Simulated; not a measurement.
Ti2CF2:
```xyz
5
Lattice="2.9761 0.0000 0.0000 -1.4881 2.5774 0.0000 0.0000 0.0000 36.0000" Properties=species:S:1:pos:R:3 pbc="T T F"
F      0.0000     0.0000    15.4671
Ti     1.4881     0.8591    16.7956
C      0.0000     0.0000    18.0000
Ti     0.0000     1.7183    19.2044
F      0.0000     0.0000    20.5329
```
Free-standing layer in the xy plane with vacuum along z and no interaction between images.

In-plane strain on the PBE-relaxed layer, atoms relaxed; DFT-PBE with PAW potentials. Each strained cell holds one formula unit and keeps the symmetry that the strain leaves (lower under uniaxial strain), so buckling under compression is not allowed; words on stability below refer to the unstrained layer.

```csv
strain x / y (%),ΔE (meV/atom),tension xx (N/m),tension yy (N/m),thickness (Å),work function (eV)
-4 / -4,47.1,-13.23,-13.23,5.16,5.46
-2 / -2,[?],[?],[?],[?],[?]
-1 / 0,1.1,-2.35,-0.63,5.08,5.26
0 / 0,0.0,-0.01,-0.01,5.07,5.23
1 / 0,1.0,2.15,0.58,5.06,5.21
2 / 2,10.4,5.23,5.23,5.03,5.14
4 / 4,[?],[?],[?],[?],[?]
```

Q: Some entries are withheld; supply them.

A: 
- -2 / -2, ΔE (meV/atom): 11.5
- -2 / -2, tension xx (N/m): -6.20
- -2 / -2, tension yy (N/m): -6.20
- -2 / -2, thickness (Å): 5.11
- -2 / -2, work function (eV): 5.35
- 4 / 4, ΔE (meV/atom): 40.0
- 4 / 4, tension xx (N/m): 9.57
- 4 / 4, tension yy (N/m): 9.57
- 4 / 4, thickness (Å): 4.99
- 4 / 4, work function (eV): 5.09

Space group P-3m1 (M2XT2 MXene (hcp sites)-type), unstrained. F sits directly above and below C here; this is a hypothetical arrangement, as the usual, lower-energy form of Ti2CF2 has each F in line with the Ti of the far side. The layer was typed in or built on a layer type; whether it exists free-standing was not checked. The PBE relaxation kept the symmetry of its start; whether a distortion lowers the energy is not shown. The run is not spin-polarised.

Potentials: the later of the program's two PAW sets.
